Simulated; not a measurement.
The relaxed structure here is a generated cell of Sn: the first start was made by placing the elements on the sites of a structure type, and the end was not matched to a known phase here, so it may be hypothetical. Known forms of Sn include space group No. 141, 227.

A relaxed structure of Sn. Calculation: PBEsol (plane waves to 420 eV, PAW, scalar-relativistic).

```
CELL_PARAMETERS angstrom
      3.03174     0.00000     0.00000
      0.00000     3.03174     0.00000
      0.00000     0.00000     3.03174
ATOMIC_POSITIONS crystal
  Sn 0.50000 0.50000 0.50000
```

Problem. Determine the symmetry and give the standard cell with its independent sites.

Solution. Space group Pm-3m (No. 221); a = b = c = 3.0317 Å, α = β = γ = 90.00°

```
atom  site  symmetry       x       y       z
----  ----  --------  ------  ------  ------
Sn      1b      m-3m  0.5000  0.5000  0.5000
```

This is the AFLOW prototype A_cP1_221_a (A_h).

Problem. Give the shortest distances between elements (the closest pairs, up to four, under 3.6 Å).

Solution. Sn–Sn 3.03 Å.

```yaml
volume_per_atom: 27.87 Å³
band_gap: no gap (metallic)
Density of states at the Fermi level: about 0.83 states/eV/atom (0.05 eV Fermi–Dirac broadening, 15×15×15 k-mesh)
```

No spin polarisation in the result.

The run could not lose the symmetry of its start, so the end can be a saddle point.
